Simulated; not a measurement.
Bulk crystal (RaCl2) after relaxation:

```cif
data_structure
_symmetry_space_group_name_H-M 'Fm-3m'
_symmetry_Int_Tables_number 225
_cell_length_a 7.4117
_cell_length_b 7.4117
_cell_length_c 7.4117
_cell_angle_alpha 90.000
_cell_angle_beta 90.000
_cell_angle_gamma 90.000
_cell_volume 407.15
loop_
_atom_site_label
_atom_site_type_symbol
_atom_site_symmetry_multiplicity
_atom_site_Wyckoff_symbol
_atom_site_fract_x
_atom_site_fract_y
_atom_site_fract_z
_atom_site_occupancy
Ra1 Ra 4 a 0.00000 0.00000 0.00000 1
Cl1 Cl 8 c 0.25000 0.75000 0.75000 1
```

Miller indices refer to the conventional cell of Fm-3m (No. 225), a = 7.412 Å, b = 7.412 Å, c = 7.412 Å, α = 90.00°, β = 90.00°, γ = 90.00°. The bulk's gap is 5.19 eV.

The (111) slab of 9 planes, 10.7 Å thick with 15 Å of vacuum as cut; outer planes Cl (top) and Cl (bottom).

Theory: DFT PBEsol, scalar-relativistic, plane waves, PAW. Cutoff 600 eV; k points 6×6×1 on the computed 9-atom cell (Γ-centred); Gaussian smearing, width 0.05 eV; no spin polarisation. A dipole correction removes the field between periodic images along c.

With the atoms at the bulk's places:

| Quantity | Value |
| --- | --- |
| Surface energy (mean of both faces) | 0.19 J/m² |
| Gap of the slab on the mesh | 5.10 eV |
| Bulk valence band top under the vacuum level | 7.16 eV |
| Bulk conduction band bottom under the vacuum level | 1.97 eV |

(1) What changes when all atoms relax?

Slabs this thin can still miss converged surface energies by a few hundredths of a J/m² and work functions by about a tenth of an eV. Other terminations of this plane can be more stable.

Spin-orbit coupling is left out, which matters for the bands of heavy elements. The fluorite structure is a prototype's; whether RaCl2 takes it wasn't checked.

Answers

(1) The energy falls by 0.001 J/m² a face, and the largest move is 0.02 Å.

```json
{
  "Surface energy (mean of both faces)": "0.19 J/m²",
  "Gap of the slab on the mesh": "5.11 eV",
  "Bulk valence band top under the vacuum level": "7.22 eV",
  "Bulk conduction band bottom under the vacuum level": "2.03 eV"
}
```

```tsv
plane (bottom to top)	atoms	spacing to next, bulk (Å)	relaxed (Å)	change (%)
1	Cl	1.070	1.079	+0.8
2	Ra	1.070	1.072	+0.2
3	Cl	2.140	2.104	-1.6
4	Cl	1.070	1.081	+1.1
5	Ra	1.070	1.081	+1.1
6	Cl	2.140	2.104	-1.6
7	Cl	1.070	1.072	+0.2
8	Ra	1.070	1.079	+0.8
9	Cl
```

γ = (E_slab − N·E_bulk)/2A = 0.571 eV / (2 × 23.79 Å²) = 12.0 meV/Å² = 0.19 J/m², with N = 9 atoms. The cut crosses 2 bonds a cell (neighbours within 10 % of the shortest distances), so each costs 0.29 eV on this count.

Run times: 5 of the runs behind this (inputs of 3 to 9 atoms) needed 2.5 s to 1.7 min of wall time each (median 8.6 s), on 2 threads of Arm Neoverse V1. Of these: PBEsol single point (3 runs, 3 to 9 atoms), 2.5 to 48 s each; PBEsol relaxation (9 atoms), 1.7 min. Launch command: `dft run input.yaml --threads 2 --pin off --max-ram 4096MiB --backend cpu --events-out ev --progress --plain --runs-dir out`. The times give a sense of scale, and aren't a controlled comparison. The hosts were shared with other jobs. The program was a development build.
